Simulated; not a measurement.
Consider the following.

Zr:
```
Zr
1.0
   -1.76072     1.76072     1.76072
    1.76072    -1.76072     1.76072
    1.76072     1.76072    -1.76072
Zr
1
Direct
  0.00000   0.00000   0.00000
```

This is the PBEsol-relaxed structure.

Question: All from plane-wave PAW PBEsol, unless another level is named. Estimate the bulk modulus (Birch–Murnaghan fit).

Answer: 91.9 GPa.

Question: Give the elastic constants (relaxed ions, GPa).

Answer: C11 = 88.0, C12 = 95.2, C44 = 30.3.

Space group Im-3m (bcc (W type)). This is a known high-temperature phase of the composition, computed here at zero pressure and temperature. Symmetry was held in the PBEsol relaxation. At this level the phase is dynamically unstable (imaginary phonons). No spin polarisation was allowed. As this level gives no gap, shear constants depend on the k-mesh and smearing (Fermi–Dirac, 0.1 eV here).

Potentials: the earlier of the program's two PAW sets. The files were generated under PBE; for other functionals the program regenerates the frozen cores, and for LDA and PBEsol the local potential too.
